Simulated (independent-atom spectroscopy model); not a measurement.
**X-ray reflectivity of AlN / Si**

Model calculation of the specular X-ray reflectivity by Parratt recursion with Névot-Croce roughness and Henke factors; no beam divergence or background; θ is the grazing angle of incidence, not 2θ. Photon energy 8047.8 eV; layers from the top.

```
layer  density (g/cm³)  thickness (nm)  roughness of its top (nm)
  AlN             3.22            4.79                       0.52
   Si             2.33       substrate                       0.56
```

| θ (°) | log₁₀ R |
| --- | --- |
| 0.1 | -0.01 |
| 0.15 | -0.01 |
| 0.2 | -0.03 |
| 0.25 | -0.65 |
| 0.3 | -1.08 |
| 0.35 | -1.38 |
| 0.4 | -1.62 |
| 0.45 | -1.84 |
| 0.5 | -2.06 |
| 0.55 | -2.26 |
| 0.6 | -2.47 |
| 0.65 | -2.68 |
| 0.7 | -2.90 |
| 0.75 | -3.12 |
| 0.8 | -3.34 |
| 0.85 | -3.56 |
| 0.9 | -3.75 |
| 0.95 | -3.89 |
| 1 | -3.99 |
| 1.05 | -4.04 |
| 1.1 | -4.07 |
| 1.15 | -4.09 |
| 1.2 | -4.13 |
| 1.25 | -4.17 |
| 1.3 | -4.23 |
| 1.35 | -4.30 |
| 1.4 | -4.39 |
| 1.45 | -4.50 |
| 1.5 | -4.62 |
| 1.55 | -4.75 |
| 1.6 | -4.90 |
| 1.65 | -5.06 |
| 1.7 | -5.22 |
| 1.75 | -5.38 |
| 1.8 | -5.53 |
| 1.85 | -5.64 |
| 1.9 | -5.71 |
| 1.95 | -5.76 |
| 2 | -5.79 |
| 2.05 | -5.81 |

The reflectivity stays below one half from 0.25° on. Away from its ends the grid shows no minima deeper than 0.02 in log₁₀ R, and log₁₀ R is -5.8 at 2.05°.
